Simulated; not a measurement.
## How much do the gradients of Sb2Se3 depend on the method?

Cell: a COD entry (perhaps calculated rather than measured), its atoms then relaxed with PBE in this cell.

Space group Pnma (No. 62); a = 11.7940, b = 3.9860, c = 11.6480 Å.

| site | Wyckoff | site symmetry | x | y | z |
| --- | --- | --- | --- | --- | --- |
| Sb1 | 4c | .m. | 0.5255 | 0.2500 | 0.1722 |
| Sb5 | 4c | .m. | 0.6483 | 0.7500 | 0.4613 |
| Se9 | 4c | .m. | 0.6280 | 0.7500 | 0.0538 |
| Se13 | 4c | .m. | 0.7141 | 0.2500 | 0.3053 |
| Se17 | 4c | .m. | 0.4445 | 0.7500 | 0.3698 |

One atom of each set is listed.

First run. The numbers come from a DFT calculation (PBE, plane waves and PAW, scalar-relativistic, 420 eV cutoff, Γ-centred 3×7×3 k-points, Fermi–Dirac smearing 0.02 eV).

```csv
site,V_zz (10²¹ V/m²),η
Sb1,-10.79,0.47
Sb5,-14.07,0.01
Se9,-27.0,0.16
Se13,7.93,0.60
Se17,15.54,0.89
```

Second run. The same atoms and settings, except that the functional is PBEsol.

Q: What does the second run give?

A: 

| site | V_zz | η | change of V_zz |
| --- | --- | --- | --- |
| Sb1 | -10.41 | 0.47 | +0.38 |
| Sb5 | -13.56 | 0.01 | +0.51 |
| Se9 | -26.5 | 0.15 | +0.49 |
| Se13 | 7.73 | 0.60 | -0.20 |
| Se17 | 15.18 | 0.91 | -0.36 |

The largest change of V_zz is on Sb5, from -14.07 to -13.56. In per cent, |V_zz| changes by -4 to -3 on Sb, -3 to -2 on Se (all sites that start above 0.5).

Without spin–orbit coupling (the program notes it for Sb) the gradients can shift by some per cent, and by up to a factor of two, as the program warns.
For the first run: With these PAW files V_zz is typically within 2 to 3 % of all-electron values, but misses above 10 % occur on Sb.

Timing: of two timed runs behind this (inputs of 20 atoms), the shorter took 2.1 min of wall time and the longer 5.3 min, on 2 threads of Intel Xeon at 2.5 GHz (Skylake/Cascade Lake). Launch command: `dft run input.yaml --threads 2 --pin off --max-ram 5120MiB --backend cpu --events-out ev --progress --plain --runs-dir out`. The hosts were shared, so the times are rough. The program was a development build.
